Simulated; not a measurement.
**ThIr2, relaxed from a MoPt2-type start to space group I4/mmm (read at 0.02 Å)**

Method: PBEsol, scalar-relativistic; no spin polarisation; PAW, 420 eV, Γ-centred 12×12×12 mesh, 0.05 eV Gaussian smearing. The datasets are the program's generated set soft_2.

```yaml
crystal:
  lattice:
    - [-1.82973, 1.82973, 4.26296]
    - [1.82973, -1.82973, 4.26296]
    - [1.82973, 1.82973, -4.26296]
  atoms:
    - { symbol: Th, position: [0.00000, 0.00000, 0.00000] }
    - { symbol: Ir, position: [0.66942, 0.66942, 0.00000] }
    - { symbol: Ir, position: [0.33058, 0.33058, 0.00000] }
```

This is a trial structure; measured cells of the compound in the Crystallography Open Database are in space group Fd-3m.

The cell is relaxed to zero pressure at this level.

The cell has space group I4/mmm (read at 0.01 Å). In it the stress is -0.02, -0.02, 0.05, 0.00, 0.00, 0.00 GPa and the largest force component 0.004 eV/Å. Each change below starts from this cell, without further relaxation. Stress is in GPa, positive in compression, in the order xx, yy, zz, yz, xz, xy; energies are counted from the cell above and are free energies with the smearing's entropy, which match forces and stress in a metal.

Task: What happens when atom 1 (Th) is moved by 0.02 Å along z?

Result: The energy changes by 1.2 meV per cell, and the force on it along the shift is -0.117 eV/Å (−F/u = 5.83 eV/Å²). Stress: -0.01, -0.01, 0.07, 0.00, 0.00, 0.00.
| atom | Fx (eV/Å) | Fy | Fz |
| --- | --- | --- | --- |
| Th1 | 0.000 | 0.000 | -0.117 |
| Ir2 | 0.000 | 0.000 | 0.061 |
| Ir3 | 0.000 | 0.000 | 0.055 |
In a harmonic crystal the energy would rise by −½F·u = ½ × 5.83 × 0.02² eV = 1.2 meV, which matches.

Task: A single strain component, atoms carried along, gave the stress -2.13, -1.44, -1.34, 0.00, 0.00, 0.00. Which component, and about how large?

Result: An engineering strain of 1 % in xx; the energy changes by 3.9 meV per cell.

These numbers lack spin–orbit coupling.

Cost: 3 timed runs behind this (PBEsol single point; inputs of 3 atoms) needed 11 to 28 s of wall time each, on 4 threads (processor not recorded). The program was a development build.
